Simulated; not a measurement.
Here is the system:

Rb2NaScF6:
```
CELL_PARAMETERS angstrom
      0.00000     4.28529     4.28529
      4.28529     0.00000     4.28529
      4.28529     4.28529     0.00000
ATOMIC_POSITIONS crystal
  Rb 0.75000 0.75000 0.75000
  Rb 0.25000 0.25000 0.25000
  Na 0.50000 0.50000 0.50000
  Sc 0.00000 0.00000 0.00000
  F  0.76470 0.23530 0.23530
  F  0.23530 0.76470 0.76470
  F  0.23530 0.76470 0.23530
  F  0.76470 0.23530 0.76470
  F  0.23530 0.23530 0.76470
  F  0.76470 0.76470 0.23530
```

This is the r²SCAN-relaxed structure.

Task: All from r²SCAN (plane waves, PAW), unless another level is named. Estimate the Bader charges.

Result: Rb +0.91, Na +0.90, Sc +2.22, F -0.82 e.

Space group Fm-3m. The first step of the workflow began from a Materials Project structure, measured or hypothetical; the Crystallography Open Database copy checked does not list it. Its standing as an ambient phase is unchecked. The r²SCAN relaxation kept the symmetry of its start; whether a distortion lowers the energy is not shown. The run is not spin-polarised.

Potentials: the later of the program's two PAW sets.
